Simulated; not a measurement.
TiBr2 (CdI2 type, P-3m1) at seven volumes, r²SCAN+D4 (plane waves, PAW), shape and atoms relaxed at each. One row is withheld.

```csv
V (Å³/atom),P (GPa)
21.533,3.41
22.243,1.92
22.952,?
23.662,0.01
24.372,-0.56
25.082,-0.85
25.792,-0.97
```

Fit the shown pressures and predict the withheld one.

Third-order Birch–Murnaghan: P = (3/2)B₀(x^(7/2) − x^(5/2))[1 + (3/4)(B′ − 4)(x − 1)] with x = (V₀/V)^(2/3). Least squares on the six rows gives V₀ = 23.657 Å³/atom, B₀ = 21.33 GPa, B′ = 12.56. At V = 22.952, x = 1.0204 and P = 0.78 GPa. The run itself gave 0.79 GPa.

The workflow started from an entry of the Crystallography Open Database (COD). Its standing as an ambient phase is unchecked. The r²SCAN+D4 relaxation kept the symmetry of its start; whether a distortion lowers the energy is not shown. The run is not spin-polarised.

Potentials: the later of the program's two PAW sets.
